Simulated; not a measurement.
Relaxed-ion elastic tensor of Ti₂AlC in space group P6_3/mmc (No. 194; Ti on 4f, Al on 2d, C on 2a) in GPa (Voigt order), the unnamed program at the PBEsol level (PAW); density 4.11 g/cm³, 13.61 Å³ per atom.

```
 317  65.8  65.7   0.0   0.0   0.0
65.8   317  65.7   0.0   0.0   0.0
65.7  65.7   283   0.0   0.0   0.0
 0.0   0.0   0.0   117   0.0   0.0
 0.0   0.0   0.0   0.0   117   0.0
 0.0   0.0   0.0   0.0   0.0   126
```

Problem. Is the crystal mechanically stable?

Solution. Yes: the smallest eigenvalue of C is 117 GPa.

Problem. Work out the Voigt, Reuss and Hill averages.

Solution. K_V = 146, K_R = 145, K_H = 146; G_V = 120, G_R = 120, G_H = 120 GPa.

Problem. Give Young's modulus, Poisson's ratio, Pugh's ratio and the universal anisotropy index.

Solution. E = 9KG/(3K + G) = 282 GPa; ν = 0.18; K/G = 1.22 (brittle by the Pugh limit of 1.75); A_U = 5G_V/G_R + K_V/K_R − 6 = 0.01.

Problem. Estimate the sound speeds and the Debye temperature.

Solution. v_l = √((K + 4G/3)/ρ) = 8620 m/s, v_t = √(G/ρ) = 5400 m/s, mean 5940 m/s; Θ = (h/k)(3n/4πV)^(1/3) v_m = 741 K.

Problem. Solve the Christoffel equation for the three sound speeds along x, y, z.

Solution. Eigenvalues of C_ijkl n_j n_l equal ρv². In km/s, slowest first: x 5.33, 5.53, 8.79; y 5.33, 5.53, 8.79; z 5.33, 5.33, 8.30.

Problem. How much does each axis shrink under pressure?

Solution. Linear compressibilities β_i = Σ_j S_ij (j = 1 to 3): x 2.2, y 2.2, z 2.5 per TPa.

The first step of the workflow began from a Materials Project structure, measured or hypothetical; the Crystallography Open Database copy checked does not list it. Whether it is the stable phase at ambient conditions was not checked. The PBEsol relaxation kept the symmetry of its start; whether a distortion lowers the energy is not shown. No spin polarisation was allowed. As this level gives no gap, shear constants depend on the k-mesh and smearing (Fermi–Dirac, 0.1 eV here).

Potentials: the earlier of the program's two PAW sets. The files were generated under PBE; for other functionals the program regenerates the frozen cores, and for LDA and PBEsol the local potential too.
